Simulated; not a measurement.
ZnCu$_{2}$GeS$_{4}$:
```yaml
crystal:
  lattice:
    - [-2.62760, 2.62760, 5.26417]
    - [2.62760, -2.62760, 5.26417]
    - [2.62760, 2.62760, -5.26417]
  atoms:
    - { symbol: Zn, position: [0.00000, 0.00000, 0.00000] }
    - { symbol: Cu, position: [0.25000, 0.75000, 0.50000] }
    - { symbol: Cu, position: [0.75000, 0.25000, 0.50000] }
    - { symbol: Ge, position: [0.50000, 0.50000, 0.00000] }
    - { symbol: S, position: [0.87283, 0.87283, 0.48808] }
    - { symbol: S, position: [0.12717, 0.61525, 0.00000] }
    - { symbol: S, position: [0.38475, 0.38475, 0.51192] }
    - { symbol: S, position: [0.61525, 0.12717, 0.00000] }
```

Relaxed with PBEsol. Special points in fractions of this cell's reciprocal vectors: Γ (0.000, 0.000, 0.000); X (0.000, 0.000, 0.500); P (0.250, 0.250, 0.250); N (0.000, 0.500, 0.000); M (0.500, 0.500, -0.500); S (0.312, 0.688, -0.312); S0 (-0.312, 0.312, 0.312); R (-0.125, 0.125, 0.500); G (0.500, 0.500, -0.125).

Question: List the band energies nearest the valence-band maximum at these points for PBEsol with spin–orbit coupling (plane waves, PAW).

Answer: In eV from the valence-band maximum; about four levels below and three above (degenerate sets whole), none deeper than 8.9 eV; points with the same levels are listed once.

```tsv
k	below	above
Γ	-0.03 -0.03 0.00 0.00	0.39 0.39 1.80 1.80
X	-0.57 -0.57 -0.39 -0.39	0.60 0.60 2.34 2.34
P	-0.55 -0.55 -0.41 -0.41	0.92 0.92 2.14 2.14
N	-0.94 -0.94 -0.86 -0.86	1.83 1.83 3.09 3.09
M	-0.85 -0.85 -0.77 -0.77	1.37 1.37 1.89 1.89
S	-1.08 -1.06 -0.60 -0.51	1.63 1.64 2.41 2.42
R	-0.80 -0.80 -0.79 -0.47 -0.47	0.92 0.92 2.83
```

Space group I-42m. The workflow started from a Materials Project entry (that database holds measured and hypothetical structures alike); the Crystallography Open Database copy checked does not list it. Its standing as an ambient phase is unchecked. The PBEsol relaxation kept the symmetry of its start; whether a distortion lowers the energy is not shown. No spin polarisation was allowed.

Potentials: the later of the program's two PAW sets.
